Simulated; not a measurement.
Co3W:
```yaml
crystal:
  lattice:
    - [3.56466, 0.00000, 0.00000]
    - [0.00000, 3.56466, 0.00000]
    - [0.00000, 0.00000, 3.56466]
  atoms:
    - { symbol: Co, position: [0.50000, 0.50000, 0.00000] }
    - { symbol: Co, position: [0.00000, 0.50000, 0.50000] }
    - { symbol: Co, position: [0.50000, 0.00000, 0.50000] }
    - { symbol: W, position: [0.00000, 0.00000, 0.00000] }
```
The run is spin-polarised; directions of the spins, atom by atom: ↓ ↓ ↓ ↑.

Relaxed with r²SCAN.

Question: Tabulate the valence density and the electron localisation function along the shortest W–W contact (3.56 Å), r²SCAN (plane waves, PAW).

Answer: 

```
distance from W (Å)  density (e/Å³)   ELF
-------------------  --------------  ----
0.36                           5.33  0.49
0.53                           4.39  0.69
0.71                           2.42  0.60
0.89                           1.00  0.29
1.07                           0.45  0.14
1.25                           0.31  0.18
1.43                           0.26  0.28
1.60                           0.25  0.36
1.78                           0.24  0.38
1.96                           0.25  0.36
2.14                           0.26  0.28
2.32                           0.31  0.18
2.50                           0.45  0.14
2.67                           1.00  0.29
2.85                           2.42  0.60
3.03                           4.39  0.69
3.21                           5.33  0.49
```

The density is the valence pseudo-density with augmentation charge, so density and ELF within about 1 Å of a nucleus are not all-electron values.

Space group Pm-3m (Cu3Au type). The workflow started from a Materials Project entry (that database holds measured and hypothetical structures alike); the Crystallography Open Database copy checked does not list it. COD files the formula under space group No. 194. Its standing as an ambient phase is unchecked. The r²SCAN relaxation kept the symmetry of its start, as lowered by the spin order; its stability against distortions is not shown here. Magnetic state: ferrimagnetic, the only order run, not a proven ground state. Other orbital occupations within this spin state were not tried. Spin–orbit coupling is left out wherever it is not named.

Potentials: the later of the program's two PAW sets.
